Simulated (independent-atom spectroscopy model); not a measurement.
## Angle-resolved photoemission from 0.42 nm TiSi₂ on MgO

Model calculation of the angle-resolved photoelectron peak ratio of a uniform film on a substrate, with effective attenuation lengths from TPP-2M inelastic mean free paths (nominal band gaps) corrected for elastic scattering by the single-scattering albedo, Dirac-Hartree-Slater cross sections, magic-angle geometry in the dipole approximation. Angles are from the surface normal. Film TiSi₂ (3.92 g/cm³) on MgO (3.58 g/cm³), photon energy 5414.7 eV, peaks Ti 1s (film) and Mg 1s (substrate).

Attenuation lengths: 0.924 nm for the film peak in the film, 6.21 nm for the substrate peak in the film and 7.19 nm in the substrate.

The ratio is R = R∞·[1 − exp(−d/(L_f cos θ))]/exp(−d/(L_s cos θ)), with L_f and L_s the first two lengths and R∞ = 0.4596 the ratio of the bulk signals, which holds the third.

| emission angle (°) | film/substrate ratio |
| --- | --- |
| 0 | 0.180 |
| 10 | 0.182 |
| 20 | 0.189 |
| 30 | 0.203 |
| 40 | 0.225 |
| 45 | 0.240 |
| 50 | 0.259 |
| 55 | 0.283 |
